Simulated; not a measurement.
A run. Input:

Input:
```yaml
crystal:
  lattice:
    - [4.3854853657, 0.0, 0.0]
    - [0.0, 4.3854853657, 0.0]
    - [0.0, 0.0, 7.8820632849]
  atoms:
    - { symbol: La, position: [0.0, 0.0, 0.0] }
    - { symbol: Ga, position: [0.5, 0.0, 0.6699517992] }
    - { symbol: Ga, position: [0.5, 0.0, 0.3300482008] }
    - { symbol: Ga, position: [0.0, 0.5, 0.6699517992] }
    - { symbol: Ga, position: [0.0, 0.5, 0.3300482008] }
    - { symbol: Ga, position: [0.5, 0.5, 0.1536866148] }
    - { symbol: Ga, position: [0.5, 0.5, 0.8463133852] }
    - { symbol: Pd, position: [0.0, 0.0, 0.5] }
kpoints:
  mp_grid: { grid: [9, 9, 5] }
hamiltonian:
  xc: r2scan
  pseudopotentials: { kind: paw }
scf:
  occupations: { method: gaussian, width: 0.1 }
relax:
  f_tol: 0.01
  max_steps: 60
  cell: { stress_tol: 0.015 }
output: { eigenvalues: true }
```

Output (shortened):

```
Pseudopotential: La, paw, valence charge 11
Pseudopotential: Ga, paw, valence charge 13
Pseudopotential: Pd, paw, valence charge 18
Functional definition: r2SCAN
Crystal: 8 atoms, lattice volume = 151.592 Å³
Basis set: ecut = 500 eV, 3813 PW (Γ), exchange–correlation on 128×128×240 points (64 copies of the dense FFT grid, shifted against one another)
Bands: 65, of which v1, the nominal top of the filled ones, is band 54 counted from 1 (53 counted from 0)
Symmetry: 16 space group operations
Space group: P4/mmm (ITA 123), of the structure as read, at distance tolerance 5.3e-5 Å
k-points: 45 of 405
SCF 1 converged in 10 iterations: F = -35996.686690 eV  dr2 = 9.49e-8
relax step   1: F+E_penalty+E_count = -35996.68669018 eV  Δ(F+E_penalty+E_count) = +0.000e0 eV  max|allowed force component| = 1.911e-2 eV/Å  Δτ_max = 0.0000 Å  P = +0.122 GPa  Ω = 151.592 Å³  (10 SCF iters, dr2 threshold 1.00e-7 eV, accepted)
Crystal: 8 atoms, lattice volume = 151.922 Å³
Basis set: ecut = 500 eV, 3817 PW (Γ), exchange–correlation on 128×128×240 points (64 copies of the dense FFT grid, shifted against one another)
SCF 2 converged in 7 iterations: F = -35996.687419 eV  dr2 = 1.02e-7
relax step   2: F+E_penalty+E_count = -35996.68741904 eV  Δ(F+E_penalty+E_count) = -7.289e-4 eV  max|allowed force component| = 1.035e-2 eV/Å  Δτ_max = 0.0019 Å  P = -0.042 GPa  Ω = 151.922 Å³  energy of the carried Pulay correction = -1.747e-4 eV  (7 SCF …
Crystal: 8 atoms, lattice volume = 151.867 Å³
SCF 3 converged in 6 iterations: F = -35996.687516 eV  dr2 = 2.47e-8
relax step   3: F+E_penalty+E_count = -35996.68751615 eV  Δ(F+E_penalty+E_count) = -9.710e-5 eV  max|allowed force component| = 1.081e-3 eV/Å  Δτ_max = 0.0010 Å  P = +0.008 GPa  Ω = 151.867 Å³  energy of the carried Pulay correction = -1.457e-4 eV  (6 SCF …
Crystal: 8 atoms, lattice volume = 151.879 Å³
SCF 4 converged in 6 iterations: F = -35996.687511 eV  dr2 = 4.10e-10
relax step   4: F+E_penalty+E_count = -35996.68751108 eV  Δ(F+E_penalty+E_count) = +5.064e-6 eV  max|allowed force component| = 1.265e-4 eV/Å  Δτ_max = 0.0001 Å  P =  0.000 GPa  Ω = 151.879 Å³  energy of the carried Pulay correction = -1.519e-4 eV  (6 SCF …
Crystal: 8 atoms, lattice volume = 151.879 Å³
Basis set: ecut = 500 eV, 3817 PW (Γ), exchange–correlation on 144×144×240 points (64 copies of the dense FFT grid, shifted against one another)
SCF 5 converged in 7 iterations: F = -35996.687643 eV  dr2 = 6.24e-12
relax step   5: F+E_penalty+E_count = -35996.68764257 eV  Δ(F+E_penalty+E_count) = -1.315e-4 eV  max|allowed force component| = 1.343e-4 eV/Å  Δτ_max = 0.0000 Å  P = +0.000 GPa  Ω = 151.879 Å³  stress off target by 2.13e-4 GPa  SCF on the basis re-selected at …
SCF converged after 7 iterations
Stability not checked: this state was not tested for a lower state beside it, because too few of the mixer's solves of this state at the end of the SCF gave a …
Free energy (F): -35996.687643 eV
Harris-Foulkes:  -35996.687643 eV  (|F-HF|=0.00e0)
Internal energy: -35996.676934 eV  (E = F + TS)
E sigma→0 (E₀):  -35996.682288 eV
Entropy (-TS):   -0.010709 eV (-1.339 meV/atom)
Fermi energy:    12.162996 eV
--- Per-component energies (eV) ---
  E_band       = -432.401039
  E_kinetic    = 1400.304254
  E_local      = -14657.946482  (includes V_loc(G=0)·N_el)
  E_nonlocal   = 2861.652719
  E_hartree    = 6808.205947
  E_xc         = -670.776667
  E_vxc        = -757.657079  (∫ρ·V_xc dr)
  E_paw        = -21221.674847  (= ΣΔE_a)
  E_vpaw       = -2940.758510  (= ΣTr[D̂ρ^β])
  E_aug_tail   = -0.000129  (compensation charges beyond the density's cutoff)
  E_vtau       = 45.592424  (kinetic-family band-sum trace: ∫τ·v_τ [+ j·A + Jᵃ·Aᵃ] dr)
  E_ewald      = -10512.139736
  E_core_change = -4.301993  (= ΣΔE_core)
  E_smearing   = -0.010709  (= −TS)
  E_closure    =  0.000000  (closes the sum)
  Σ components = -35996.687643   (vs F -35996.687643, Δ=0.00e0)
--- Forces (eV/Å), atoms counted from 1 ---
  atom   1  La     0.00000000     0.00000000     0.00000000
  atom   2  Ga     0.00000000     0.00000000     0.00013426
  atom   3  Ga     0.00000000     0.00000000    -0.00013426
  atom   4  Ga     0.00000000     0.00000000     0.00013426
  atom   5  Ga     0.00000000     0.00000000    -0.00013426
  atom   6  Ga     0.00000000     0.00000000    -0.00007330
  atom   7  Ga     0.00000000     0.00000000     0.00007330
  atom   8  Pd     0.00000000     0.00000000     0.00000000
  max |Σ_I F_I| component: 4.16e-17 eV/Å
--- Stress (GPa, compression-positive) ---
        0.000213       0.000000       0.000000
        0.000000       0.000213       0.000000
        0.000000       0.000000      -0.000155
  P = ⅓ Tr σ = 0.0001 GPa (0.001 kbar)
--- Band table (eV; the first three rows and the last of 45) ---
  k-point 0: bands = ["-75.5744", "-40.4968", "-40.4968", "-40.4122", "-22.0520", "-5.4921", "-5.3130", "-5.3130", "-3.6470", "-3.5614", "-3.5614", "-3.5509", "-3.5128", "-3.4703", "-3.4547", "-3.4469", "-3.4224", "-3.4224", "-3.4113", "-3.4095", "-3.4050", …
  k-point 1: bands = ["-75.5744", "-40.4969", "-40.4969", "-40.4122", "-22.0520", "-5.4942", "-5.3129", "-5.3129", "-3.6370", "-3.5528", "-3.5528", "-3.5486", "-3.5156", "-3.4810", "-3.4653", "-3.4515", "-3.4450", "-3.4450", "-3.4171", "-3.4058", "-3.4023", …
  k-point 2: bands = ["-75.5744", "-40.4969", "-40.4969", "-40.4122", "-22.0519", "-5.4975", "-5.3127", "-5.3127", "-3.6136", "-3.5438", "-3.5283", "-3.5283", "-3.5264", "-3.5212", "-3.4869", "-3.4869", "-3.4530", "-3.4499", "-3.4308", "-3.4043", "-3.4006", …
  k-point 44: bands = ["-75.5744", "-40.4976", "-40.4976", "-40.4119", "-22.0305", "-5.5125", "-5.5094", "-5.4269", "-3.5837", "-3.5690", "-3.5555", "-3.5347", "-3.5346", "-3.5229", "-3.4948", "-3.4940", "-3.4425", "-3.3964", "-3.3946", "-3.3795", "-3.3596", …
--- Relaxed structure (4 steps of the walk, 4 accepted, 1 SCFs on fresh bases) ---
  F+E_penalty+E_count = -35996.68764257 eV   max|allowed force component| = 1.343e-4 eV/Å   (the final SCF, on the basis selected at the relaxed cell)
  cell:  # Å, volume = 151.8791 Å³
    - [4.396897369276743, 0.0, 0.0]
    - [0.0, 4.396897369276743, 0.0]
    - [0.0, 0.0, 7.856071520140971]
  atoms:
    - { symbol: La, position: [0.0, 0.0, 0.0] }
    - { symbol: Ga, position: [0.5, 0.0, 0.6697298307277644] }
    - { symbol: Ga, position: [0.5, 0.0, 0.33027016927223585] }
    - { symbol: Ga, position: [0.0, 0.5, 0.6697298307277644] }
    - { symbol: Ga, position: [0.0, 0.5, 0.33027016927223585] }
    - { symbol: Ga, position: [0.5, 0.5, 0.154034066081385] }
    - { symbol: Ga, position: [0.5, 0.5, 0.8459659339186152] }
    - { symbol: Pd, position: [0.0, 0.0, 0.5000000000000001] }
```

Cost: roughly 6 core-minutes on shared cores.

The workflow started from a Materials Project entry (that database holds measured and hypothetical structures alike); the Crystallography Open Database copy checked does not list it. Whether it is the stable phase at ambient conditions was not checked. Symmetry was held in the r²SCAN relaxation; its stability against distortions is not shown here. No spin polarisation was allowed. Scalar-relativistic: spin–orbit coupling is off unless named, which matters more the heavier the elements.

Potentials: the later of the program's two PAW sets.

The program is a plane-wave DFT code.
